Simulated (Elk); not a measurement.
## Momentum density of RuRh (P-6m2)

```
CELL_PARAMETERS angstrom
2.70942 0.00000 0.00000
-1.35471 2.34642 0.00000
0.00000 0.00000 4.29837
ATOMIC_POSITIONS crystal
Ru 0.00000 0.00000 0.50000
Rh 0.66667 0.33333 0.00000
```

Conventional cell: a = 2.709 Å, b = 2.709 Å, c = 4.298 Å, α = 90.00°, β = 90.00°, γ = 120.00°. Ru (atom 1) has 6 Rh at 2.66 Å and 6 Ru at 2.71 Å as nearest neighbours. Around Rh (atom 2) lie 6 Ru at 2.66 Å and 6 Rh at 2.71 Å.

Level of theory, where no other is named: LDA, all-electron APW+lo in Elk 11.2.3 with local patches, scalar-relativistic. k mesh 12×12×6, Fermi-Dirac smearing of 0.054 eV, RKmax 7.5. Cell and positions are as listed in the database, not relaxed. The structure is one entry of a database and needn't be the stable phase.

The momentum density of the 33 electrons in bands (cores left out) is summed up to 8 bohr⁻¹ and integrated over planes: J(p) = ∬ ρ(p) d²p⊥, in electrons a cell per bohr⁻¹, impulse approximation, no correlation correction.

(1) What are the directional profiles (Cartesian directions)?

(2) How many electrons have |p| along the first direction under 4 bohr⁻¹?

Results:

(1) 

```
p (bohr⁻¹)    J[x]    J[y]    J[z]
      0.00  11.093  10.820  10.702
      0.25  10.615  10.572  10.574
      0.50   9.511   9.726   9.827
      0.75   8.447   8.541   8.680
      1.00   7.406   7.344   7.393
      1.25   5.879   5.812   5.800
      1.50   4.465   4.336   4.184
      1.75   2.822   2.953   3.077
      2.00   1.994   2.140   2.107
      2.25   1.592   1.563   1.521
      2.50   1.148   1.089   1.102
      2.75   0.841   0.772   0.751
      3.00   0.489   0.549   0.535
      3.25   0.375   0.391   0.401
      3.50   0.318   0.311   0.304
      3.75   0.260   0.254   0.251
      4.00   0.219   0.213   0.214
```

(2) Twice the area under J[x] is 30.91 (the cutoff trims the planes, and the coarse grid in p adds an error of a per cent or so) of 33; the rest lies at higher momentum, in the tails that orthogonality to the cores and any tightly bound shells give, or beyond the cutoff.

Limits of these numbers: this read-out of Elk was held against a second program or published values on a few crystals only; momentum cutoff trims the tails of tight shells; anisotropy of a metal carries mesh noise.

Time and hardware: the Elk run behind this (2 atoms in its input, one SCF iteration) needed 98 s of wall time on one thread of Arm Neoverse V2. Launch command: `OMP_NUM_THREADS=1 elk`. The host was shared, so the time is rough.
